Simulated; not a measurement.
Relaxed-ion elastic tensor of Al3BC3 in space group P6_3cm (No. 185; Pearson symbol hP42) in GPa (Voigt order), PBEsol in a plane-wave PAW code; density 2.66 g/cm³, 11.39 Å³ per atom.

```json
[
 {"": "1", "1": "284", "2": "111", "3": "60.6", "4": "0.0", "5": "0.0", "6": "0.0"},
 {"": "2", "1": "111", "2": "284", "3": "60.6", "4": "0.0", "5": "0.0", "6": "0.0"},
 {"": "3", "1": "60.6", "2": "60.6", "3": "356", "4": "0.0", "5": "0.0", "6": "0.0"},
 {"": "4", "1": "0.0", "2": "0.0", "3": "0.0", "4": "18.7", "5": "0.0", "6": "0.0"},
 {"": "5", "1": "0.0", "2": "0.0", "3": "0.0", "4": "0.0", "5": "18.7", "6": "0.0"},
 {"": "6", "1": "0.0", "2": "0.0", "3": "0.0", "4": "0.0", "5": "0.0", "6": "86.7"}
]
```

Q: Is the crystal mechanically stable?

A: Yes: the smallest eigenvalue of C is 18.7 GPa.

Q: Work out the Voigt, Reuss and Hill averages.

A: K_V = 154, K_R = 154, K_H = 154; G_V = 71.0, G_R = 36.5, G_H = 53.7 GPa.

Q: Give Young's modulus, Poisson's ratio, Pugh's ratio and the universal anisotropy index.

A: E = 9KG/(3K + G) = 144 GPa; ν = 0.34; K/G = 2.87 (ductile by the Pugh limit of 1.75); A_U = 5G_V/G_R + K_V/K_R − 6 = 4.73.

Q: Estimate the sound speeds and the Debye temperature.

A: v_l = √((K + 4G/3)/ρ) = 9210 m/s, v_t = √(G/ρ) = 4490 m/s, mean 5050 m/s; Θ = (h/k)(3n/4πV)^(1/3) v_m = 668 K.

Q: Solve the Christoffel equation for the three sound speeds along x, y, z.

A: Eigenvalues of C_ijkl n_j n_l equal ρv² (piezoelectric stiffening left out). In km/s, slowest first: x 2.65, 5.71, 10.33; y 2.65, 5.71, 10.33; z 2.65, 2.65, 11.56.

Q: How much does each axis shrink under pressure?

A: Linear compressibilities β_i = Σ_j S_ij (j = 1 to 3): x 2.2, y 2.2, z 2.1 per TPa.

The workflow started from a Materials Project entry (that database holds measured and hypothetical structures alike); the Crystallography Open Database copy checked does not list it. Its standing as an ambient phase is unchecked. The PBEsol relaxation kept the symmetry of its start; whether a distortion lowers the energy is not shown.

Potentials: the earlier of the program's two PAW sets. The files were generated under PBE; for other functionals the program regenerates the frozen cores, and for LDA and PBEsol the local potential too.
